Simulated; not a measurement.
## Cs2KScF6 (Fm-3m), zone-centre modes

These are results of DFT PBE, scalar-relativistic, plane waves, PAW, not measurements. Settings: plane waves to 420 eV, k-mesh 4×4×4 (Γ-centred), Gaussian smearing 0.05 eV. No spin polarisation.

The undisturbed cell (relaxed at this level; it needn't be the usual structure):

```
K Cs Sc F
1.0
     0.00000    4.66887    4.66887
     4.66887    0.00000    4.66887
     4.66887    4.66887    0.00000
K Cs Sc F
1 2 1 6
Direct
  0.50000 0.50000 0.50000
  0.25000 0.25000 0.25000
  0.75000 0.75000 0.75000
  0.00000 0.00000 0.00000
  0.78136 0.21864 0.21864
  0.21864 0.78136 0.78136
  0.21864 0.78136 0.21864
  0.78136 0.21864 0.78136
  0.21864 0.21864 0.78136
  0.78136 0.78136 0.21864
```

Harmonic modes by finite displacements of 0.02 Å, without the LO–TO term.

**Question.** At this geometry, is the structure stable against these modes?

**Answer.** Yes: no mode is imaginary beyond 10 cm⁻¹, and only the three translations lie near zero.

**Question.** List the wavenumbers in cm⁻¹.

**Answer.** 0, 0, 0, 25, 25, 25, 53, 53, 53, 62, 62, 62, 120, 120, 120, 146, 146, 146, 211, 211, 211, 243, 243, 243, 356, 356, 420, 420, 420, 477.

Cost: 1 run of about 2.2 core-minutes, on Arm Neoverse N1 (shared hosts).